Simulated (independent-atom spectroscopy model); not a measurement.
Calculated thin-foil intensities (RBEB ionisation, xraylib yields and rates) for an ideal detector. Only a fixed set of main lines is modelled (Kα, Kβ; from Sc Lℓ, Lη, Lα, Lβ1-4,6,15, Lγ1-3; from Gd Mα and Mβ, which are rough), and Siegbahn partners within 80 eV are merged at their weighted mean. Lines under 0.5 % are left out. Conditions: 60 keV beam, spectrum up to 20 keV.

Question: Every element of the compound shows at least one peak. Which elements are present, and in what ratio?

| energy (keV) | relative intensity |
| --- | --- |
| 0.446 | 6.4 |
| 0.454 | 2.1 |
| 0.511 | 25.3 |
| 0.518 | 8.8 |
| 0.525 | 100.0 |
| 0.590 | 2.2 |
| 1.037 | 3.1 |
| 1.068 | 1.2 |
| 1.188 | 62.3 |
| 1.219 | 26.3 |
| 1.291 | 3.4 |
| 4.950 | 54.3 |
| 5.427 | 7.2 |
| 9.876 | 36.8 |
| 10.980 | 5.3 |

In this model the signal per atom, relative to the largest, is 0.872 for the peak at 4.950, 0.535 for the peak at 0.525, 1.00 for the peak at 1.188.

Answer: VGeO₃. Assignments: 0.446 V Lℓ, 0.454 V Lη, 0.511 V Lα1,2, 0.518 V Lβ1, 0.525 O Kα1,2, 0.590 V Lβ3,4, 1.037 Ge Lℓ, 1.068 Ge Lη, 1.188 Ge Lα1,2, 1.219 Ge Lβ1, 1.291 Ge Lβ3,4, 4.950 V Kα1,2, 5.427 V Kβ1,3, 9.876 Ge Kα1,2, 10.980 Ge Kβ1,3. Intensity over signal per atom gives V 54.3/0.872 ≈ 62, O 100.0/0.535 ≈ 190, Ge 62.3/1.00 ≈ 62, in the ratio 1 : 3 : 1.
